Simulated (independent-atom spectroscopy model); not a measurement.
## ZnGaNO: microprobe k-ratios

Material: ZnGaNO, density 5.621 g/cm³ (from a DFT-relaxed cell). k-ratios are calculated against notional pure-element standards by Monte Carlo with 8000 tracks; absorption is included, secondary fluorescence is not, and H to Be give no line. Absorption of lines under 1 keV comes from tables that are poor there, so their k-ratios are uncertain by tens of per cent; lines near an edge of the matrix are ill-defined too.

Input settings:

```yaml
task: "epma"
elements: ["Zn", "Ga", "N", "O"]
counts: [1, 1, 1, 1]
density: 5.621   # g/cm^3
beam_energy: 20.0   # keV
take_off_angle: 40   # deg
```

Beam 20 keV at normal incidence, take-off angle 40°.

```
 line  mass share (%)  k-ratio  k / mass fraction  escaping fraction  mean depth (nm)
Zn Kα            39.6    0.380               0.96               0.99              370
Ga Kα            42.2    0.393               0.93               0.99              350
 N Kα             8.5   0.0233               0.27               0.10              560
 O Kα             9.7   0.0325               0.34               0.15              560
```

Run: 0.95 s of CPU time on 1 thread of Intel(R) Xeon(R) Processor @ 2.60GHz (shared host), peak memory 0.87 GiB. The time includes the standards where they had not yet been cached.
